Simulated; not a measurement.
Input:

YN:
Space group Fm-3m (No. 225); a = b = c = 4.9059 Å, α = β = γ = 90.00°

```json
[
 {"atom": "Y", "site": "4a", "symmetry": "m-3m", "x": "0.0000", "y": "0.0000", "z": "0.0000"},
 {"atom": "N", "site": "4b", "symmetry": "m-3m", "x": "0.5000", "y": "0.5000", "z": "0.5000"}
]
```
(The calculation used a cell of 2 atoms; values per cell refer to that cell.)

This is the PBE-relaxed structure.

### Question
All from plane-wave PAW PBE, unless another level is named. Estimate the hole effective mass, band 1 of 3 at the edge.

### Answer
1.0 along [100], 1.0 along [110], 0.49 along [111] (mₑ).

### Question
Predict the weight of the valence-edge state by species (Voronoi cells).

### Answer
N 94 %, Y 6 %.

The cell was relaxed with PBE under the symmetry of its start. The run is not spin-polarised. Spin–orbit coupling is left out wherever it is not named.

Potentials: the later of the program's two PAW sets.

Edges and masses are those of Kohn–Sham bands, whose gap is no quasiparticle gap.
